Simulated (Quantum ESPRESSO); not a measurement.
Band energies of Mg2SeS

```
Mg2SeS
1.0
    4.09836     0.00000     0.00000
    0.00000     4.09836     0.00000
    0.00000     0.00000     5.78704
Mg S Se
2 1 1
Cartesian
  2.04918   0.00000   4.26480
  0.00000   2.04918   1.52224
  0.00000   0.00000   2.89352
  2.04918   2.04918   0.00000
```

PBE (stringent potentials; pw.x of Quantum ESPRESSO, ONCV potentials, scalar-relativistic); path ΓXMΓZRAZ,XR,MA; energies in eV from the valence-band maximum.

```
k (1/Å)  point  band 21  band 22  band 23  band 24  band 25  band 26  band 27  band 28
-------  -----  -------  -------  -------  -------  -------  -------  -------  -------
0.00         Γ    -1.29    -1.29    -0.11     0.00     0.00     2.85     3.64     5.16
0.55              -2.19    -1.97    -0.95    -0.92    -0.06     4.86     5.40     6.70
0.77         X    -2.45    -1.63    -1.46    -0.84    -0.10     5.70     5.98     6.10
1.10              -2.57    -1.52    -1.31    -1.17    -0.74     4.65     5.20     6.24
1.53         M    -3.02    -1.32    -1.16    -1.16    -1.04     3.34     3.76     5.17
1.64              -2.98    -1.34    -1.19    -1.14    -1.06     3.43     3.86     5.21
2.18              -1.91    -1.74    -1.22    -0.53    -0.48     4.41     5.25     6.30
2.62         Γ    -1.29    -1.29    -0.11     0.00     0.00     2.85     3.64     5.16
2.83              -1.22    -1.22    -0.63    -0.11    -0.11     3.48     3.96     5.31
3.16         Z    -1.91    -1.05    -1.05    -0.36    -0.36     4.66     4.91     5.87
3.38              -2.16    -1.01    -0.91    -0.50    -0.31     4.89     5.16     6.17
3.93         R    -3.19    -0.83    -0.48    -0.42    -0.08     4.44     4.69     7.02
4.41              -2.69    -1.96    -1.53    -0.99    -0.95     5.42     5.61     6.28
4.69         A    -2.57    -1.91    -1.91    -1.56    -1.40     5.21     5.35     7.36
4.99              -2.57    -2.10    -1.77    -0.90    -0.89     5.37     5.58     6.66
5.48              -2.23    -1.33    -0.77    -0.64    -0.28     5.24     5.57     6.33
5.78         Z    -1.91    -1.05    -1.05    -0.36    -0.36     4.66     4.91     5.87
5.78         X    -2.45    -1.63    -1.46    -0.84    -0.10     5.70     5.98     6.10
5.87              -2.54    -1.51    -1.37    -0.84    -0.10     5.62     5.88     6.10
6.32         R    -3.19    -0.83    -0.48    -0.42    -0.08     4.44     4.69     7.02
6.32         M    -3.02    -1.32    -1.16    -1.16    -1.04     3.34     3.76     5.17
6.86         A    -2.57    -1.91    -1.91    -1.56    -1.40     5.21     5.35     7.36
```

The PBE gap is direct, 2.85 eV at Γ.

Spin-orbit splittings are left out.

Geometry relaxed with PBEsol.

The structure is a Materials Project entry; no match was found in the copy of COD used, and its stability was not checked.
